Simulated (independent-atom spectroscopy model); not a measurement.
## Angle-resolved photoemission from 2.5 nm GaP on MgO

Simulated: angle-resolved photoelectron peak ratio of a uniform film on a substrate, with effective attenuation lengths from TPP-2M inelastic mean free paths (nominal band gaps) corrected for elastic scattering by the single-scattering albedo, Dirac-Hartree-Slater cross sections, magic-angle geometry in the dipole approximation. Angles are from the surface normal. Film GaP (3.79 g/cm³) on MgO (3.58 g/cm³), photon energy 1486.7 eV, peaks Ga 2p3/2 (film) and Mg 1s (substrate).

Attenuation lengths: 0.884 nm for the film peak in the film, 0.551 nm for the substrate peak in the film and 0.545 nm in the substrate.

The ratio is R = R∞·[1 − exp(−d/(L_f cos θ))]/exp(−d/(L_s cos θ)), with L_f and L_s the first two lengths and R∞ = 1.279 the ratio of the bulk signals, which holds the third.

| emission angle (°) | film/substrate ratio |
| --- | --- |
| 0 | 112 |
| 10 | 120 |
| 20 | 151 |
| 30 | 231 |
